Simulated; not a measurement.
A calculation with the unnamed code. Plane-wave DFT: natural occupations of the f shells on orthogonalised atomic orbitals at the end of the run, rising, by spin; atoms or cell relaxed as the task says.

```
cell
1.0
    -3.8901    3.8901    0.0000
    -3.8901   -3.8901    0.0000
     0.0000    0.0000    9.1309
Gd Tm Bi Br O
2 1 3 2 8
Direct
  0.5000 0.5000 0.0000
  0.0000 0.0000 0.0000
  0.4931 0.0062 0.7256
  0.0000 0.5000 0.7259
  0.5000 0.0000 0.2741
  0.0000 0.5000 0.2741
  0.0000 0.0000 0.5000
  0.5000 0.5000 0.5000
  0.2497 0.2493 0.8490
  0.7497 0.7515 0.8441
  0.7485 0.2563 0.8417
  0.2547 0.7501 0.8412
  0.2500 0.2500 0.1536
  0.7500 0.7500 0.1536
  0.7500 0.2500 0.1536
  0.2500 0.7500 0.1536
```

Starting moments (μB): Gd number 1 7.57, Gd number 2 7.57, Tm 2; others 0.

| quantity | value |
| --- | --- |
| cell charge | 0 e |
| spin | collinear |
| scf start | searched state |
| lower state search | off |
| functional | PBEsol |
| wave cutoff | 420 eV |
| k mesh | 3, 3, 2 |
| k shift | 0, 0, 0.5 mesh steps |
| gaussian smearing | 0.02 eV |
| task | relax atoms |

```
hubbard element  hubbard shell  hubbard u eff (eV)
             Gd              f                   6
             Tm              f                   4
```

Problem. How are the f shells occupied at the end?

Solution. 

```json
{"shell atom": "1", "shell element": "Gd", "shell spin": "up", "shell occupation 1 (e)": "1", "shell occupation 2 (e)": "1", "shell occupation 3 (e)": "1", "shell occupation 4 (e)": "1", "shell occupation 5 (e)": "1", "shell occupation 6 (e)": "1", "shell occupation 7 (e)": "1"}
{"shell atom": "1", "shell element": "Gd", "shell spin": "down", "shell occupation 1 (e)": "0", "shell occupation 2 (e)": "0", "shell occupation 3 (e)": "0", "shell occupation 4 (e)": "0.01", "shell occupation 5 (e)": "0.01", "shell occupation 6 (e)": "0.01", "shell occupation 7 (e)": "0.02"}
{"shell atom": "2", "shell element": "Gd", "shell spin": "up", "shell occupation 1 (e)": "1", "shell occupation 2 (e)": "1", "shell occupation 3 (e)": "1", "shell occupation 4 (e)": "1", "shell occupation 5 (e)": "1", "shell occupation 6 (e)": "1", "shell occupation 7 (e)": "1"}
{"shell atom": "2", "shell element": "Gd", "shell spin": "down", "shell occupation 1 (e)": "0", "shell occupation 2 (e)": "0", "shell occupation 3 (e)": "0", "shell occupation 4 (e)": "0.01", "shell occupation 5 (e)": "0.01", "shell occupation 6 (e)": "0.01", "shell occupation 7 (e)": "0.02"}
{"shell atom": "3", "shell element": "Tm", "shell spin": "up", "shell occupation 1 (e)": "0.04", "shell occupation 2 (e)": "0.05", "shell occupation 3 (e)": "1", "shell occupation 4 (e)": "1", "shell occupation 5 (e)": "1", "shell occupation 6 (e)": "1", "shell occupation 7 (e)": "1"}
{"shell atom": "3", "shell element": "Tm", "shell spin": "down", "shell occupation 1 (e)": "1", "shell occupation 2 (e)": "1", "shell occupation 3 (e)": "1", "shell occupation 4 (e)": "1", "shell occupation 5 (e)": "1", "shell occupation 6 (e)": "1", "shell occupation 7 (e)": "1"}
```

Caveats: the moment set at the start was not kept; occupations loosely converged; open f or d shells may hold a state above the lowest; the supercell is small; state may not be the lowest; a known weakness of the program can leave open 4f or 5f shells on a higher state.

Cost: 4 timed runs behind this (inputs of 8 to 16 atoms) took 1.7 s to 2.2 min of wall time each, on 8 threads of AMD EPYC 9R45 (Zen 5). Among them: PBEsol+U single point (16 atoms), 1.7 s; PBEsol+U cell relaxation (8 atoms), 13 s; PBEsol+U relaxation (16 atoms), 2.2 min. Launch command: `dft run input.yaml --threads 8 --pin off --max-ram 14336MiB --backend cpu --events-out ev --progress --plain --runs-dir out`. Each time covers all that its run computed. The hosts were shared, so the times are rough. The program was a development build.
